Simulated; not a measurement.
ZnS:
```
ZnS
1.0
    1.92321     1.11036     9.44844
   -1.92321     1.11036     9.44844
    0.00000    -2.22073     9.44844
Zn S
3 3
Direct
  0.00003   0.00003   0.00003
  0.77774   0.77774   0.77774
  0.55546   0.55546   0.55546
  0.91670   0.91670   0.91670
  0.47215   0.47215   0.47215
  0.69457   0.69457   0.69457
```

Relaxed with PBE.

Q: Map the electron localisation function on the plane through (0.000, 0.000, 0.000) spanned by u = [1, 0, 0] and v = [-1, 1, 1] in lattice vectors, from DFT-PBE with PAW potentials.

A: x is the fraction of u, y of v (the angle between them is 38°; rows are the nearest grid lines); atoms in the plane: Zn at (0.00, 0.00), Zn at (0.56, 0.78), Zn at (0.11, 0.56), S at (0.83, 0.92), S at (0.94, 0.47), S at (0.39, 0.69).
```
y \ x   0.000  0.100  0.175  0.275  0.375  0.450  0.550  0.625  0.725  0.825  0.900   1.00
------  -----  -----  -----  -----  -----  -----  -----  -----  -----  -----  -----  -----
1.00    0.000  0.187  0.065  0.046  0.117  0.076  0.019  0.429  0.794  0.870  0.212  0.000
0.925   0.156  0.068  0.243  0.196  0.167  0.169  0.095  0.025  0.779  0.005  0.884  0.156
0.850   0.738  0.162  0.343  0.814  0.263  0.101  0.139  0.118  0.111  0.816  0.571  0.738
0.775   0.822  0.137  0.304  0.876  0.858  0.275  0.000  0.110  0.063  0.251  0.813  0.822
0.700   0.214  0.230  0.028  0.748  0.002  0.853  0.174  0.028  0.222  0.181  0.151  0.214
0.625   0.113  0.099  0.135  0.064  0.812  0.506  0.775  0.153  0.304  0.826  0.602  0.113
0.550   0.390  0.000  0.066  0.070  0.175  0.761  0.764  0.378  0.246  0.882  0.699  0.390
0.450   0.377  0.380  0.151  0.163  0.042  0.022  0.228  0.193  0.016  0.498  0.728  0.377
0.375   0.812  0.797  0.277  0.153  0.087  0.021  0.014  0.026  0.013  0.014  0.469  0.812
0.300   0.480  0.734  0.467  0.053  0.051  0.026  0.007  0.008  0.026  0.023  0.014  0.480
0.225   0.018  0.199  0.197  0.023  0.010  0.016  0.019  0.018  0.052  0.113  0.066  0.018
0.150   0.084  0.013  0.025  0.014  0.007  0.013  0.128  0.299  0.155  0.170  0.163  0.084
0.0750  0.169  0.055  0.009  0.026  0.028  0.013  0.130  0.654  0.746  0.205  0.081  0.169
0.000   0.000  0.187  0.065  0.046  0.117  0.076  0.019  0.429  0.794  0.870  0.212  0.000
```

The density is the valence pseudo-density with augmentation charge, so density and ELF within about 1 Å of a nucleus are not all-electron values.

Space group R3m. The first step of the workflow began from a Materials Project structure, measured or hypothetical; the Crystallography Open Database files this formula in space group No. 160, but the cells were not matched. It is not the phase usual at ambient conditions (space group No. 186, 216). The PBE relaxation kept the symmetry of its start; of distortions, only those at the zone centre were tested.

Potentials: the later of the program's two PAW sets.
